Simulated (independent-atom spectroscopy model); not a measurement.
# K₂RbHoV₂O₈: ion backscattering

Material: K₂RbHoV₂O₈, density 3.787 g/cm³ (from a DFT-relaxed cell). Calculated for a thin film: kinematic factor at the mean atomic weight, Rutherford cross section in the laboratory frame with L'Ecuyer screening, area = atoms × cross section. Energy loss, isotope splitting and nuclear resonances are left out, resolution is ideal, and atoms about as light as the ion give no peak.

Conditions: 0.2 MeV ¹H ions, scattering angle 170°.

```
energy (keV)  assignment  relative intensity  kinematic factor  cross section (b/sr)
       155.7           O                12.1            0.7786                  2.08
       180.6           K                17.0            0.9028                  11.7
       184.9           V                24.8            0.9245                  17.1
       190.9          Rb                31.7            0.9543                  43.6
       195.2          Ho               100.0            0.9760                   138
```
